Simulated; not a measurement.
TaAlP2SO12, one structure, two calculations

Cell: a Materials Project structure (computed, not necessarily an observed phase), atoms as given.

Space group Cc (No. 9); a = 14.8741, b = 8.5434, c = 8.8419 Å, β = 123.86°.

| site | Wyckoff | site symmetry | x | y | z |
| --- | --- | --- | --- | --- | --- |
| Ta | 4a | 1 | 0.6075 | 0.7582 | 0.0783 |
| Al | 4a | 1 | 0.3924 | 0.2518 | 0.9334 |
| P5 | 4a | 1 | 0.4871 | 0.9665 | 0.2444 |
| P6 | 4a | 1 | 0.8616 | 0.9036 | 0.2449 |
| S | 4a | 1 | 0.1448 | 0.8834 | 0.2471 |
| O11 | 4a | 1 | 0.4224 | 0.0709 | 0.0799 |
| O12 | 4a | 1 | 0.5492 | 0.3157 | 0.0861 |
| O13 | 4a | 1 | 0.8641 | 0.8700 | 0.0791 |
| O17 | 4a | 1 | 0.5689 | 0.9331 | 0.9171 |
| O18 | 4a | 1 | 0.4605 | 0.6775 | 0.9169 |
| O19 | 4a | 1 | 0.1424 | 0.1322 | 0.9126 |
| O23 | 4a | 1 | 0.4212 | 0.1367 | 0.7843 |
| O24 | 4a | 1 | 0.8606 | 0.9248 | 0.7820 |
| O25 | 4a | 1 | 0.2421 | 0.1849 | 0.7743 |
| O29 | 4a | 1 | 0.5682 | 0.8622 | 0.2246 |
| O30 | 4a | 1 | 0.1480 | 0.0578 | 0.2254 |
| O31 | 4a | 1 | 0.7589 | 0.8215 | 0.2199 |

One atom of each set is listed; the run and its k-mesh use a cell of 34 atoms with edges of 8.58, 8.58, 8.84 Å.

First run. Computed with an electronic-structure code: DFT, PBE, plane waves and PAW, scalar-relativistic, 420 eV cutoff, Γ-centred 3×3×3 k-points, Fermi–Dirac smearing 0.02 eV.

```csv
site,V_zz (10²¹ V/m²),η
Ta,-17.55,0.66
Al,2.71,0.18
P5,-4.49,0.34
P6,-4.02,0.24
S,-2.83,0.19
O12,14.62,0.07
O13,11.17,0.06
O17,9.70,0.07
O18,9.76,0.08
O19,14.81,0.10
O25,14.48,0.08
O29,9.69,0.07
O30,14.56,0.09
O31,9.59,0.08
```

Second run. The same atoms and settings, except that the functional is r2SCAN and the cutoff is 500 eV.

(1) What does the second run give?

Results:

(1) 

```tsv
site	V_zz	η	change of V_zz
Ta	-17.82	0.66	-0.27
Al	2.67	0.18	-0.04
P5	-4.76	0.38	-0.27
P6	-4.25	0.28	-0.23
S	-3.01	0.18	-0.18
O12	15.00	0.08	+0.38
O13	11.22	0.07	+0.05
O17	9.90	0.07	+0.20
O18	9.96	0.08	+0.20
O19	15.22	0.09	+0.41
O25	14.88	0.09	+0.40
O29	9.91	0.07	+0.22
O30	15.02	0.09	+0.46
O31	9.82	0.08	+0.23
```

The largest change of V_zz is on O30, from 14.56 to 15.02. In per cent, |V_zz| changes by +2 on Ta, -2 on Al, +6 on P, +6 on S, +1 to +3 on O (all sites that start above 0.5). The table leaves out 3 of the 17 sites, with |V_zz| up to 11.25; their tensors move by 0.15 at most along any direction. The statements above cover all sites.

Without spin–orbit coupling the gradients at and beside Ta can be off by some per cent, at some sites by more.
For the first run: The largest force is 0.5 eV/Å, so the atoms aren't at the calculated equilibrium and relaxing them would move these values. With these PAW files V_zz is typically within 2 to 3 % of all-electron values, but misses above 10 % occur on Ta.
For the second run: At this cell the principal stresses reach 5 GPa in size with r2SCAN, which can matter for small gradients. The largest force is 0.4 eV/Å, so the atoms aren't at the calculated equilibrium and relaxing them would move these values. With these PAW files V_zz is typically within 2 to 3 % of all-electron values, but misses above 10 % occur on Al, Ta.

Cost: of two timed runs behind this (inputs of 34 atoms), the shorter took 2.5 min of wall time and the longer 4.6 min, on one thread of Arm Neoverse V2. Launch command: `dft run input.yaml --threads 1 --pin off --max-ram 2560MiB --backend cpu --events-out ev --progress --plain --runs-dir out`. The hosts were shared, so the times are rough. The program was a development build.
